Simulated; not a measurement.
### Question
AlP (NiAs type, space group No. 194) is relaxed with PBEsol in a plane-wave PAW code. What lattice parameters of the conventional cell result?

### Answer
a = 3.570 Å, c = 5.757 Å.

### Question
Is it a metal or does it have a gap at this level?

### Answer
No gap at this level.

Space group P6_3/mmc (NiAs type). The start of the workflow was typed in or built on a structure type; neither database checked (COD, Materials Project) lists it. It is not the phase usual at ambient conditions (space group No. 216). The cell was relaxed with PBEsol under the symmetry of its start; of distortions, only those at the zone centre were tested.

Potentials: the earlier of the program's two PAW sets. The files were generated under PBE; for other functionals the program regenerates the frozen cores, and for LDA and PBEsol the local potential too.
